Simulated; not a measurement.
TaC (rock salt, Fm-3m) at seven volumes, plane-wave PAW r²SCAN, scaled uniformly. One row is withheld.

```
V (Å³/atom)  P (GPa)
-----------  -------
10.108         38.94
10.441         23.89
10.774             ?
11.107         -0.01
11.441         -9.45
11.774        -17.53
12.107        -24.45
```

Problem. Fit the shown pressures and predict the withheld one.

Solution. Third-order Birch–Murnaghan: P = (3/2)B₀(x^(7/2) − x^(5/2))[1 + (3/4)(B′ − 4)(x − 1)] with x = (V₀/V)^(2/3). Least squares on the six rows gives V₀ = 11.107 Å³/atom, B₀ = 339.4 GPa, B′ = 4.17. At V = 10.774, x = 1.0205 and P = 11.01 GPa. The run itself gave 11.02 GPa.

The cell was relaxed with r²SCAN under the symmetry of its start. No spin polarisation was allowed. Spin–orbit coupling is left out wherever it is not named.

Potentials: the earlier of the program's two PAW sets. The files were generated under PBE; for other functionals the program regenerates the frozen cores, and for LDA and PBEsol the local potential too.
